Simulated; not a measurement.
AlN in space group P6_3mc (No. 186; Al on 2a, Al on 2b, N on 2a, N on 2b) under volume change, the unnamed program at the LDA level (PAW), shape and atoms relaxed at each volume.

| V (Å³/atom) | E − E(relaxed) (meV/atom) | P (GPa) | gap on the k-mesh (eV) |
|---|---|---|---|
| 9.305 | 63.2 | 23.76 | 4.07 |
| 9.612 | 26.7 | 14.65 | 4.04 |
| 9.919 | 6.3 | 6.79 | 4.01 |
| 10.225 | 0.0 | -0.01 | 3.97 |
| 10.532 | 5.7 | -5.87 | 3.94 |
| 10.839 | 22.0 | -10.95 | 3.90 |
| 11.146 | 47.2 | -15.33 | 3.66 |

Q: What does a third-order Birch–Murnaghan fit give for V₀, B₀ and B′?

A: V₀ = 10.23 Å³/atom, B₀ = 210 GPa, B′ = 3.9.

A made-up cell: these elements were put on the sites of a structure type. Its sites differ from those of the usual phase in this space group: another stacking or structure type. The cell was relaxed with LDA under the symmetry of its start; phonons on a q-mesh show no instability.

Potentials: the later of the program's two PAW sets.
